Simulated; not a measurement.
YN:
```
YN
1.0
    0.00000     2.44787     2.44787
    2.44787     0.00000     2.44787
    2.44787     2.44787     0.00000
Y N
1 1
Cartesian
  0.00000   0.00000   0.00000
  2.44787   2.44787   2.44787
```

Relaxed with r²SCAN.

Problem. Give charges and volumes of the independent atoms from Bader basins, DFT-r²SCAN with PAW potentials.

Solution. 

```
atom  Bader charge (e)  Bader volume (Å³)
----  ----------------  -----------------
Y1               +1.97               13.0
N2               -1.97               16.3
```

Space group Fm-3m (rock salt). Symmetry was held in the r²SCAN relaxation. No spin polarisation was allowed.

Potentials: the earlier of the program's two PAW sets. The files were generated under PBE; for other functionals the program regenerates the frozen cores, and for LDA and PBEsol the local potential too.
